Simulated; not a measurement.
Ca$_{3}$BiN (anti-perovskite)

```yaml
crystal:
  lattice:
    - [4.88522, 0.00000, 0.00000]
    - [0.00000, 4.88522, 0.00000]
    - [0.00000, 0.00000, 4.88522]
  atoms:
    - { symbol: Ca, position: [0.50000, 0.00000, 0.50000] }
    - { symbol: Ca, position: [0.00000, 0.50000, 0.50000] }
    - { symbol: Ca, position: [0.50000, 0.50000, 0.00000] }
    - { symbol: Bi, position: [0.00000, 0.00000, 0.00000] }
    - { symbol: N, position: [0.50000, 0.50000, 0.50000] }
```

The slice is a {110} plane (indices of the conventional cell) through the point (0.500, 0.500, 0.500) (fractional), spanned by u = [100] and v = [011] in vectors of this cell: u (4.89 Å) and v (6.91 Å, at 90° to u). It covers one period; positions are fractions (u, v).

The numbers are results of r2SCAN (plane waves to 500 eV, PAW, scalar-relativistic), not measurements. k mesh 7×7×7. Near the nuclei the fields are pseudised (PAW); where an atom keeps semicore shells as valence, they peak there. Ca3BiN was relaxed with its symmetry unable to fall. Spin-orbit coupling is left out, though Bi is heavy.

Three fields on this plane, each scaled to ten steps between its own extremes (0 low, 9 high; the total valence density on a logarithmic scale, the potential cut 8 eV below its top; x marks points blanked near nuclei; v = 0 in the bottom row):

Map A
```
|xxxx67xxxxxx76xxx|
|xxx755xxxxxx557xx|
|xx75335xxxx53357x|
|66532123443212356|
|33221112222111223|
|11111233333321111|
|00012345555432100|
|00123567887653210|
|0013468xxxx864310|
|012468xxxxxx86421|
|012469xxxxxx96421|
|012479xxxxxx97421|
|012469xxxxxx96421|
|012468xxxxxx86421|
|0013468xxxx864310|
|00123567887653210|
|00012345555432100|
|11111233333321111|
|33221112222111223|
|66532123443212356|
|xx75335xxxx53357x|
|xxx755xxxxxx557xx|
|xxxx67xxxxxx76xxx|
|xxxx68xxxxxx86xxx|
```

Map B
```
|xxxx21xxxxxx12xxx|
|xxx930xxxxxx039xx|
|xx98301xxxx10389x|
|88752000000002578|
|44321110000111234|
|00012456666542100|
|00025788888875200|
|00257876666787520|
|0147875xxxx578741|
|126876xxxxxx67862|
|136875xxxxxx57863|
|236865xxxxxx56863|
|136875xxxxxx57863|
|126876xxxxxx67862|
|0147875xxxx578741|
|00257876666787520|
|00025788888875200|
|00012456666542100|
|44321110000111234|
|88752000000002578|
|xx98301xxxx10389x|
|xxx930xxxxxx039xx|
|xxxx21xxxxxx12xxx|
|xxxx22xxxxxx22xxx|
```

Map C
```
|xxxx60xxxxxx06xxx|
|xxx972xxxxxx279xx|
|xx99840xxxx04899x|
|99998642002468999|
|88888766556678888|
|67788887777888877|
|66788876556788876|
|66788741001478876|
|7788740xxxx047887|
|888850xxxxxx05888|
|999840xxxxxx04899|
|999830xxxxxx03899|
|999840xxxxxx04899|
|888850xxxxxx05888|
|7788740xxxx047887|
|66788741001478876|
|66788876556788876|
|67788887777888877|
|88888766556678888|
|99998642002468999|
|xx99840xxxx04899x|
|xxx972xxxxxx279xx|
|xxxx60xxxxxx06xxx|
|xxxx60xxxxxx06xxx|
```

Q: Assign the maps to these fields: electron localisation function (ELF); valence electron density; electrostatic potential energy of an electron, from the cell's mean.

A: A is the valence electron density; B is the electron localisation function (ELF); C is the electrostatic potential energy of an electron, from the cell's mean.
